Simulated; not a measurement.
Simulated powder pattern, Fe Kα, λ = 1.93735 Å (kinematic, ideal powder, no thermal factors, no anomalous dispersion; the 30 strongest lines at most, above 1 %, up to 2θ = 90°):

```
2θ (°)  d (Å)  I/Imax (%)
------  -----  ----------
34.73   3.246         100
58.34   1.988          71
69.71   1.695          42
87.14   1.405          12
```

The pattern belongs to a structure relaxed with DFT-LDA with PAW potentials.

### Question
Pick the material that matches.
A) N, P4_2/mnm (N on 4f)
B) P, black phosphorus
C) Ge, diamond
D) Cl, molecular I2 type

### Answer
C, Ge, diamond

### Question
Give the lattice parameters.

### Answer
a = 5.622 Å.

Space group Fd-3m (diamond). The LDA relaxation kept the symmetry of its start.

Potentials: the earlier of the program's two PAW sets. The files were generated under PBE; for other functionals the program regenerates the frozen cores, and for LDA and PBEsol the local potential too.
